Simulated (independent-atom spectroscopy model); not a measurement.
## Li₂Ti₃NbO₈: electron backscattering and penetration

Material: Li₂Ti₃NbO₈, density 4.009 g/cm³ (from a DFT-relaxed cell). Monte Carlo simulation with 6000 electron tracks, free-atom Dirac elastic cross sections and the Joy-Luo stopping power; no straggling, secondaries or channelling.

Input settings:

```yaml
task: "sem"
elements: ["Li", "Ti", "Nb", "O"]
counts: [2, 3, 1, 8]
density: 4.009   # g/cm^3
beam_energy: [7, 10, 15]   # keV
tilt: 45   # deg
```

Beam tilt 45° from the normal.

| beam (keV) | backscatter coefficient | mean exit energy / beam energy | depth holding 99 % of tracks (nm) | median deposition depth (nm) | radius holding 90 % of exits (nm) |
| --- | --- | --- | --- | --- | --- |
| 7 | 0.32 | 0.68 | 350 | 110 | 240 |
| 10 | 0.32 | 0.69 | 640 | 190 | 420 |
| 15 | 0.33 | 0.69 | 1300 | 380 | 870 |

Run: 0.97 s of CPU time on 1 thread of Intel(R) Xeon(R) Processor @ 2.60GHz (shared host), peak memory 0.87 GiB.
